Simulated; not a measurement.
GeTe:
```yaml
crystal:
  lattice:
    - [0.00000, 2.98650, 2.98650]
    - [2.98650, 0.00000, 2.98650]
    - [2.98650, 2.98650, 0.00000]
  atoms:
    - { symbol: Te, position: [0.00000, 0.00000, 0.00000] }
    - { symbol: Ge, position: [0.50000, 0.50000, 0.50000] }
```

Relaxed with HSE06. Special points in fractions of this cell's reciprocal vectors: Γ (0.000, 0.000, 0.000); X (0.500, 0.000, 0.500); U (0.625, 0.250, 0.625); K (0.375, 0.375, 0.750); L (0.500, 0.500, 0.500); W (0.500, 0.250, 0.750).

Q: List the band energies nearest the valence-band maximum at these points for HSE06 (plane waves, PAW).

A: In eV from the valence-band maximum; about four levels below and three above (degenerate sets whole), none deeper than 8.9 eV; points with the same levels are listed once.

```tsv
k	below	above
Γ	-5.14 -2.03 -2.03 -2.03	4.20 4.20 4.20
X	-7.97 -6.50 -4.14 -4.14	2.84 6.23 6.23
U	-6.00 -3.52 -3.01	3.87 4.35 5.03
L	-1.58 -1.58 0.00	0.49 0.49 0.88
W	-5.56 -5.56 -0.55	1.24 6.24 6.24
```

Space group Fm-3m (rock salt). This is a known high-temperature phase of the composition, computed here at zero pressure and temperature. The HSE06 relaxation kept the symmetry of its start; whether a distortion lowers the energy is not shown. The hybrid was solved on a coarse mesh, the path and, where they were found, the r²SCAN edge points; its band edges are the extreme levels among these. Spin–orbit coupling is left out wherever it is not named.

Potentials: the later of the program's two PAW sets.
